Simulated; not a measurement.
Fe:
```xyz
1
Lattice="-1.3929 1.3929 1.3929 1.3929 -1.3929 1.3929 1.3929 1.3929 -1.3929" Properties=species:S:1:pos:R:3 pbc="T T T"
Fe     0.0000     0.0000     0.0000
```
The run started spin-polarised and ended ferromagnetic.

Relaxed with PBEsol.

Question: Which orbitals make up the states near the Fermi level in PBEsol in a plane-wave PAW code?

Answer: Within 0.5 eV of the Fermi level: Fe 3d 91 %. Projections are on Löwdin-orthogonalised atomic valence shells; empty p or d shells of many metals are not among them.

Question: Tabulate the density of states.

Answer: States/eV per cell of 1 atom, in 0.25 eV bins, energy from the Fermi level.

| E (eV) | total | Fe 3d | Fe 4s |
|---|---|---|---|
| -7.85 | 0.07 | 0.00 | 0.06 |
| -7.60 | 0.08 | 0.00 | 0.07 |
| -7.35 | 0.09 | 0.00 | 0.08 |
| -7.10 | 0.10 | 0.00 | 0.09 |
| -6.85 | 0.11 | 0.01 | 0.10 |
| -6.60 | 0.12 | 0.01 | 0.11 |
| -6.35 | 0.14 | 0.01 | 0.12 |
| -6.10 | 0.16 | 0.02 | 0.13 |
| -5.85 | 0.18 | 0.03 | 0.14 |
| -5.60 | 0.22 | 0.06 | 0.16 |
| -5.35 | 0.36 | 0.16 | 0.19 |
| -5.10 | 0.60 | 0.39 | 0.21 |
| -4.85 | 0.73 | 0.52 | 0.20 |
| -4.60 | 1.00 | 0.78 | 0.21 |
| -4.35 | 0.91 | 0.72 | 0.17 |
| -4.10 | 0.80 | 0.64 | 0.15 |
| -3.85 | 0.68 | 0.54 | 0.13 |
| -3.60 | 1.77 | 1.62 | 0.11 |
| -3.35 | 1.51 | 1.38 | 0.11 |
| -3.10 | 1.59 | 1.43 | 0.12 |
| -2.85 | 1.82 | 1.65 | 0.12 |
| -2.60 | 1.57 | 1.44 | 0.08 |
| -2.35 | 0.80 | 0.73 | 0.04 |
| -2.10 | 1.44 | 1.35 | 0.03 |
| -1.85 | 1.59 | 1.49 | 0.03 |
| -1.60 | 1.71 | 1.59 | 0.04 |
| -1.35 | 2.32 | 2.18 | 0.06 |
| -1.10 | 3.07 | 2.90 | 0.08 |
| -0.85 | 3.03 | 2.91 | 0.06 |
| -0.60 | 1.43 | 1.32 | 0.06 |
| -0.35 | 1.00 | 0.89 | 0.05 |
| -0.10 | 0.93 | 0.85 | 0.04 |
| 0.15 | 0.96 | 0.88 | 0.04 |
| 0.40 | 0.69 | 0.63 | 0.04 |
| 0.65 | 0.83 | 0.76 | 0.05 |
| 0.90 | 1.00 | 0.92 | 0.05 |
| 1.15 | 1.34 | 1.26 | 0.05 |
| 1.40 | 1.35 | 1.27 | 0.06 |
| 1.65 | 1.70 | 1.61 | 0.06 |
| 1.90 | 2.04 | 1.91 | 0.08 |
| 2.15 | 0.94 | 0.81 | 0.08 |
| 2.40 | 0.61 | 0.48 | 0.09 |
| 2.65 | 0.36 | 0.22 | 0.09 |
| 2.90 | 0.32 | 0.17 | 0.09 |
| 3.15 | 0.30 | 0.14 | 0.09 |
| 3.40 | 0.29 | 0.12 | 0.09 |
| 3.65 | 0.28 | 0.11 | 0.09 |
| 3.90 | 0.27 | 0.09 | 0.08 |
| 4.15 | 0.25 | 0.08 | 0.08 |
| 4.40 | 0.24 | 0.07 | 0.08 |
| 4.65 | 0.23 | 0.06 | 0.07 |

Space group Im-3m (bcc (W type)). Symmetry was held in the PBEsol relaxation. Magnetic state: ferromagnetic, chosen from 3 collinear starts compared on coarse meshes (ties went to the first, and starts can fall back to one state), not a proven ground state. Textbook magnetic order: ferromagnetic.

Potentials: the later of the program's two PAW sets.
